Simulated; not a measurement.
Relaxed MoP (WC type, space group P-6m2):

```
MoP
1.0
    3.23497     0.00000     0.00000
   -1.61748     2.80157     0.00000
    0.00000     0.00000     3.18157
Mo P
1 1
Cartesian
  0.00000   0.00000   0.00000
  1.61748   0.93386   1.59078
```

Level of theory: r2SCAN (plane waves to 500 eV, PAW, scalar-relativistic). k mesh 13×13×12 (Γ-centred), Fermi-Dirac smearing 0.05 eV. With partly filled bands, energies and forces of such displacements shift with the k mesh and the smearing. MoP is run without spin polarisation. MoP was relaxed with its symmetry unable to fall.

One atom of the cell was then moved (with its periodic images), all else fixed, and the forces (eV/Å) came out as:

```
atom      Fx      Fy     Fz
----  ------  ------  -----
Mo1    2.305   3.664  0.000
P2    -2.305  -3.664  0.000
```

With two atoms only their relative shift counts; take P2 as fixed.

**Question.** Which atom was moved, and by which vector (Å)?

**Answer.** Mo1, by (-0.28, -0.28, 0.00), 0.39 Å in all.

(A displaced cell: forces are minus the slopes of the energy, force constants its curvatures, and phonons follow from these.)
